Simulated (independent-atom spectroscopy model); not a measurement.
Simulated ion backscattering from a thin film (Rutherford cross sections with L'Ecuyer screening, mean atomic weights, no energy loss or resonances); ideal resolution, and atoms about as light as the ion give no peak. Conditions: 2 MeV ⁷Li ions, scattering angle 160°.

Q: Which composition gives this spectrum?

```csv
energy (keV),relative intensity
918,9.0
989,11.4
1614,92.9
1629,100.0
```

In this model the signal per atom, relative to the largest, is 0.0902 for the peak at 918, 0.114 for the peak at 989, 0.929 for the peak at 1614, 1.00 for the peak at 1629.

A. Cs₂K₃I₂Cl
B. Cs₂K₂ICl₂
C. Cs₂K₂I₂Cl
D. CsKICl

A: D. Assignments: 918 Cl, 989 K, 1614 I, 1629 Cs. Intensity over signal per atom gives Cl 9.0/0.0902 ≈ 100, K 11.4/0.114 ≈ 100, I 92.9/0.929 ≈ 100, Cs 100.0/1.00 ≈ 100, in the ratio 1 : 1 : 1 : 1.
